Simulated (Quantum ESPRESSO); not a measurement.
Field gradients of CO2 from PBE PAW (JTH datasets; density from pw.x of a modified build of Quantum ESPRESSO, gradients reconstructed from it by a script), 22.5 Ha, k-mesh 5×4×4 through Γ:

```
CO2
1.0
    4.78455     0.00000     0.00000
    0.00000     6.31554     0.00000
    0.00000     0.00000     5.67889
C O
4 8
Direct
  0.50000   0.85300   0.75000
  0.50000   0.14700   0.25000
  0.00000   0.64700   0.25000
  0.00000   0.35300   0.75000
  0.70097   0.14633   0.13358
  0.29903   0.85367   0.86642
  0.79903   0.35367   0.63358
  0.20097   0.64633   0.36642
  0.20097   0.35367   0.86642
  0.79903   0.64633   0.13358
  0.29903   0.14633   0.36642
  0.70097   0.85367   0.63358
```
The cell comes from the Materials Project (a computed structure). It is CO2 in Pbcn; whether this form has been observed was not checked. Stability against distortions was not tested. Forces on the atoms reach 0.14 eV/Å at this level.

Vzz is the sum of three terms, each taken along its main axis: the smooth valence density, the ions (nucleus and frozen core) with the augmentation charges of all other spheres, and the all-electron minus smooth density in the atom's own sphere. The split hangs on the datasets.  Cores are frozen. Against all-electron runs on small test molecules, this scheme's |Vzz| missed by +9 % on C, −2 to +6 % on O.

| site | smooth valence density | ions and other spheres | own sphere | Vzz (a.u.) |
|---|---|---|---|---|
| C (atoms 1, 2, 3, 4) | -2.142 | 1.936 | ? | ? |
| O (atoms 5, 6, 7, 8, 9, 10, …) | -0.546 | 0.783 | ? | ? |

**Question.** What belongs in the gaps?

**Answer.** 
- C (atoms 1, 2, 3, 4), own sphere: -0.310
- C (atoms 1, 2, 3, 4), Vzz (a.u.): -0.516
- O (atoms 5, 6, 7, 8, 9, 10, …), own sphere: 0.478
- O (atoms 5, 6, 7, 8, 9, 10, …), Vzz (a.u.): 0.715
